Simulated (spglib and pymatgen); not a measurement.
Film: SrN2, I4/mmm (No. 139), a = b = 3.8110 Å, c = 6.2901 Å, α = β = γ = 90.00°.

Substrate: Ge, Fd-3m, origin choice 1 (No. 227), a = b = c = 5.6749 Å, α = β = γ = 90.00°; face (001).

Problem. Find a small coincidence cell for low-index faces of SrN2 on Ge (001), and its misfit.

Solution. Several could match; the one computed here: lattice matching after Zur and McGill, cells up to 250 Å², about 3 % in length and 1 % in angle, strain as put on the film; geometry alone, chemistry at the interface ignored.

```tsv
film face	film meshes	substrate meshes	area (Å²)	side 1 (Å)	side 2 (Å)	angle (°)	strain 1 (%)	strain 2 (%)
(001)	9	8	128.8	11.35	11.35	90.0	-0.7	-0.7
(100)	10	15	241.5	12.69	20.06	71.6	+0.9	-0.0
(110)	none	–	–	–	–	–	–	–
(101)	none	–	–	–	–	–	–	–
```

Ge: Structure: Materials Project mp-32, relaxed with DFT.

Structure: Materials Project mp-10564, relaxed with DFT. (spglib and pymatgen; tolerance 0.01 Å.)
